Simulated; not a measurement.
# Two states of CoCl$_{2}$

```yaml
crystal:
  lattice:
    - [5.86263, 0.00000, 0.00000]
    - [0.00000, 5.86263, 0.00000]
    - [0.00000, 0.00000, 3.85381]
  atoms:
    - { symbol: Co, position: [0.00000, 0.00000, 0.00000] }
    - { symbol: Co, position: [0.50000, 0.50000, 0.50000] }
    - { symbol: Cl, position: [0.30400, 0.30400, 0.00000] }
    - { symbol: Cl, position: [0.69600, 0.69600, 0.00000] }
    - { symbol: Cl, position: [0.80400, 0.19600, 0.50000] }
    - { symbol: Cl, position: [0.19600, 0.80400, 0.50000] }
```

Method: r2SCAN; PAW, plane waves to 500 eV, 4×4×6 Γ-centred mesh, fermi-dirac occupations (width 0.0447 eV), atoms fixed.

State A: Co1 up, Co2 up (collinear spin). State B: Co1 up, Co2 down (collinear spin).

**Question.** Compare the two self-consistent states.

**Answer.** State B is lower by 9.8 meV an atom at zero smearing.

| state | free energy (meV/atom) | largest moment in a small sphere (μB) | net moment (μB/cell) | gap on mesh (eV) | pressure (GPa) | largest force (eV/Å) |
| --- | --- | --- | --- | --- | --- | --- |
| A | 9.8 | 2.67 | 6.00 | 1.46 | -5.2 | 0.14 |
| B | 0.0 | 2.63 | 0.00 | 1.61 | -5.4 | 0.14 |

Origin: a known structure type with other elements, at an estimated volume, so it need not be a known compound. Caveats: gaps of Fe, Co and Ni magnets come out low on these datasets.

Of two timed runs behind this (inputs of 6 atoms), the shorter took 2.9 min of wall time and the longer 3.3 min, on one thread (processor not recorded). The program was a development build.
